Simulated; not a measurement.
In PBE (plane waves, PAW), Te₂Rh in the trigonal phase (P-3m1; Rh on 1a, Te on 2d) relaxes to a = 3.964 Å, c = 5.498 Å. Rh has 6 nearest neighbours from 2.67 Å (octahedral); Te has 3 nearest neighbours from 2.67 Å (trigonal pyramidal). Its formation energy from the elements is -0.38 eV/atom, with no fitted shifts.

Electronic character: metallic (no gap).

The bulk modulus is 38.8 GPa.

The workflow started from an entry of the Crystallography Open Database (COD), which files this formula under 2 space groups. Whether it is the stable phase at ambient conditions was not checked. Symmetry was held in the PBE relaxation; its stability against distortions is not shown here. The run is not spin-polarised. A crystal of weakly bound layers computed without a dispersion correction: the cell and the soft elastic constants depend strongly on that. With an odd number of electrons in the cell and no spin polarisation, the count alone makes it a metal. The references are the lowest solids computed at this level, not always the standard phases. Spin–orbit coupling is left out wherever it is not named.

Potentials: the later of the program's two PAW sets.
